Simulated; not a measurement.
MnGe2N4:
```xyz
7
Lattice="3.0127 0.0000 0.0000 -1.5064 2.6091 0.0000 0.0000 0.0000 40.0000" Properties=species:S:1:pos:R:3 pbc="T T F"
N      0.0000     1.7394    16.5567
Ge     1.5064     0.8697    17.1503
N      1.5064     0.8697    19.0050
Mn     0.0000     0.0000    20.0000
N      0.0000     1.7394    20.9950
Ge     0.0000     1.7394    22.8497
N      1.5064     0.8697    23.4433
```
The run is spin-polarised; directions of the spins, atom by atom: 0 0 0 ↑ 0 0 0.
The layer is periodic in x and y and isolated along z.

Relaxed with r²SCAN+D4.

### Question
All from plane-wave PAW r²SCAN+D4, unless another level is named. Give the hole effective mass, in the valley on the Γ–M line, 19 % of the way from Γ, at k = (−0.094, 0, 0) in fractional coordinates.

### Answer
3.5 along x, 2.6 along y (mₑ). These are not the principal axes of this valley, which lies off both x and y.

### Question
Give the electron affinity (Kohn–Sham).

### Answer
5.17 eV.

### Question
What about the electron effective mass, in the valley at M, k = (0, 0.5, 0) in fractional coordinates?

### Answer
0.48 along x, 3.1 along y (mₑ).

### Question
Next, the ionisation potential (Kohn–Sham)?

### Answer
6.45 eV.

Space group P-3m1 (MA2Z4 (octahedral core, outer Z over the far inner Z)-type). The layer was typed in or built on a layer type; whether it exists free-standing was not checked. The r²SCAN+D4 relaxation kept the symmetry of its start; whether a distortion lowers the energy is not shown. Magnetic state: ferromagnetic, chosen from 2 collinear starts compared on coarse meshes (ties went to the first, and starts can fall back to one state), not a proven ground state. Other orbital occupations within this spin state were not tried. No Hubbard U is applied. Spin–orbit coupling is left out wherever it is not named.

Potentials: the later of the program's two PAW sets.

Edges and masses are those of Kohn–Sham bands, whose gap is no quasiparticle gap.
